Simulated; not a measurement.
# As (A7 type, space group R-3m): scan of one atom of the cell

As (A7 type, space group R-3m)

```
As
1.0
    1.87270     1.08120     3.25149
   -1.87270     1.08120     3.25149
    0.00000    -2.16240     3.25149
As
2
Direct
  0.23274   0.23274   0.23274
  0.76726   0.76726   0.76726
```

In each cell atom 2 (As, nearest neighbour As at 2.517 Å; its periodic images, 3.7 Å or more away, move with it) moves by s·(0.000, 0.000, 1.000) (along Cartesian z), the rest being held.

Calculation: PBEsol-D3(BJ) (plane waves to 420 eV, PAW, scalar-relativistic). k mesh 12×12×12 (Γ-centred), Fermi-Dirac smearing 0.05 eV. Energies are smeared free energies. Stress and pressure are positive under compression. With partly filled bands, energies and forces of such displacements shift with the k mesh and the smearing. F∥ is the force on the atom along that direction. As was relaxed with its symmetry unable to fall. The zero of ΔE is the undisplaced structure.

| s (Å) | ΔE (meV/cell) | F∥ (eV/Å) | P (GPa) |
|---|---|---|---|
| -0.250 | 130 | 0.507 | -4.1 |
| -0.200 | 99 | 0.683 | -3.6 |
| -0.150 | 64 | 0.686 | -2.9 |
| -0.100 | 32 | 0.569 | -2.0 |
| -0.050 | 9 | 0.342 | -1.0 |
| 0.000 | 0 | 0.014 | 0.0 |
| 0.050 | 9 | -0.378 | 1.2 |
| 0.100 | 38 | -0.807 | 2.5 |
| 0.150 | 90 | -1.255 | 3.9 |
| 0.200 | 164 | -1.706 | 5.4 |
| 0.250 | 260 | -2.143 | 6.9 |

What the scan shows:

The energy at s = 0.250 Å is 260 meV/cell and the force along the line at s = -0.250 Å is 0.507 eV/Å. The force constant k = d²E/ds² at s = 0 (finite differences) comes out as 7.31 eV/Å² and the zone-centre optical wavenumber from k is 230 cm⁻¹. Symmetry of the curve: not even: the positive side lies higher at ±0.250 Å. Shape of the curve: within the scanned range, a single well with its minimum at or next to zero displacement. Further towards negative s, beyond the scan, lies an equivalent second well, in which the short and long bonds have changed places; the force already weakens on the way there. Harmonic estimate at the positive end of the scan: ½ks² = 228 meV/cell against the computed 260 meV/cell, so the well is stiffer than harmonic there.

The 11 points together took around 50 core-seconds (rough).

(A displaced cell: forces are minus the slopes of the energy, force constants its curvatures, and phonons follow from these.)
